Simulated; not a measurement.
Ga2OS2:
```yaml
crystal:
  lattice:
    - [3.36384, 0.00000, 0.00000]
    - [-1.68192, 2.91317, 0.00000]
    - [0.00000, 0.00000, 37.00000]
  atoms:
    - { symbol: O, position: [0.33333, 0.66667, 0.42528] }
    - { symbol: Ga, position: [0.66667, 0.33333, 0.43913] }
    - { symbol: S, position: [0.66667, 0.33333, 0.49910] }
    - { symbol: Ga, position: [0.00000, 0.00000, 0.54100] }
    - { symbol: S, position: [0.33333, 0.66667, 0.57472] }
```
Free-standing layer in the xy plane with vacuum along z and no interaction between images.

Relaxed with r²SCAN+D4. Special points in fractions of this cell's reciprocal vectors: Γ (0.000, 0.000, 0.000); M (0.500, 0.000, 0.000); K (0.333, 0.333, 0.000).

Task: List the band energies nearest the Fermi level at these points for r²SCAN+D4 in a plane-wave PAW code.

Result: In eV from the Fermi level; four levels below and at most one above (degenerate sets whole), none deeper than 8.9 eV; … stands for higher levels left out; points with the same levels are listed once.

```json
[
 {"k": "Γ", "below": "-0.32 -0.32 -0.02 -0.02", "above": "…"},
 {"k": "M", "below": "-3.46 -2.38 -1.59 -0.55", "above": "1.57 …"},
 {"k": "K", "below": "-3.93 -3.75 -2.55 -1.21", "above": "2.66 …"}
]
```

Space group P3m1 (polar In2Se3 (zinc-blende-like, planes O-Ga-S-Ga-S)-type). The layer was typed in or built on a layer type; whether it exists free-standing was not checked. Symmetry was held in the r²SCAN+D4 relaxation; its stability against distortions is not shown here. Spin–orbit coupling is left out wherever it is not named.

Potentials: the later of the program's two PAW sets.
